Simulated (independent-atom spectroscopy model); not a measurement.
## X-ray reflectivity of Zr / WO₃ / Al₂O₃

Model calculation of the specular X-ray reflectivity by Parratt recursion with Névot-Croce roughness and Henke factors; no beam divergence or background; θ is the grazing angle of incidence, not 2θ. Photon energy 8047.8 eV; layers from the top.

```
layer  density (g/cm³)  thickness (nm)  roughness of its top (nm)
   Zr             6.32            33.6                       0.18
  WO₃             7.09            31.8                       0.42
Al₂O₃             3.95       substrate                       0.86
```

(θ (°), log₁₀ R): (0.060, -0.01), (0.070, -0.01), (0.080, -0.01), (0.090, -0.01), (0.100, -0.02), (0.110, -0.02), (0.120, -0.02), (0.130, -0.02), (0.140, -0.02), (0.150, -0.02), (0.160, -0.03), (0.170, -0.03), (0.180, -0.03), (0.190, -0.03), (0.200, -0.04), (0.210, -0.04), (0.220, -0.04), (0.230, -0.05), (0.240, -0.05), (0.250, -0.05), (0.260, -0.06), (0.270, -0.06), (0.280, -0.07), (0.290, -0.08), (0.300, -0.09), (0.310, -0.11), (0.320, -0.13), (0.330, -0.18), (0.340, -0.28), (0.350, -0.46), (0.360, -0.57), (0.370, -0.74), (0.380, -0.78), (0.390, -0.94), (0.400, -1.12), (0.410, -1.06), (0.420, -1.07), (0.430, -1.25), (0.440, -1.38), (0.450, -1.32), (0.460, -1.32), (0.470, -1.48), (0.480, -1.68), (0.490, -1.65), (0.500, -1.54), (0.510, -1.55), (0.520, -1.70), (0.530, -1.87), (0.540, -1.86), (0.550, -1.77)

The reflectivity stays below one half from 0.35° on. Away from its ends the grid shows 4 minima deeper than 0.02 in log₁₀ R, and log₁₀ R is -1.8 at 0.55°.
